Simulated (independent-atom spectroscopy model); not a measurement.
**X-ray reflectivity of InP / In / TiN / MgO**

Calculated: specular X-ray reflectivity by Parratt recursion with Névot-Croce roughness and Henke factors; no beam divergence or background; θ is the grazing angle of incidence, not 2θ. Photon energy 10000 eV; layers from the top.

```
layer  density (g/cm³)  thickness (nm)  roughness of its top (nm)
  InP             4.78            37.5                       0.94
   In             7.13            12.6                       0.59
  TiN              4.8            36.5                       0.32
  MgO             3.58       substrate                       0.92
```

(θ (°), log₁₀ R): (0.060, -0.01), (0.070, -0.02), (0.080, -0.02), (0.090, -0.02), (0.100, -0.02), (0.110, -0.03), (0.120, -0.03), (0.130, -0.03), (0.140, -0.04), (0.150, -0.04), (0.160, -0.05), (0.170, -0.05), (0.180, -0.06), (0.190, -0.07), (0.200, -0.08), (0.210, -0.09), (0.220, -0.12), (0.230, -0.16), (0.240, -0.29), (0.250, -0.78), (0.260, -0.54), (0.270, -0.54), (0.280, -1.21), (0.290, -1.58), (0.300, -0.86), (0.310, -0.78), (0.320, -1.07), (0.330, -2.09), (0.340, -2.23), (0.350, -1.60), (0.360, -1.38), (0.370, -1.47), (0.380, -1.88), (0.390, -2.13), (0.400, -2.08), (0.410, -2.36), (0.420, -2.49), (0.430, -2.31), (0.440, -2.25), (0.450, -2.07), (0.460, -1.94), (0.470, -2.06), (0.480, -2.58), (0.490, -4.18), (0.500, -3.00), (0.510, -2.54), (0.520, -2.28), (0.530, -2.18), (0.540, -2.30), (0.550, -2.76), (0.560, -3.89), (0.570, -3.50), (0.580, -3.13), (0.590, -2.93), (0.600, -2.78), (0.610, -2.82), (0.620, -3.12), (0.630, -3.39), (0.640, -3.19), (0.650, -3.17)

The reflectivity stays below one half from 0.25° on. Away from its ends the grid shows 8 minima deeper than 0.02 in log₁₀ R, and log₁₀ R is -3.2 at 0.65°.
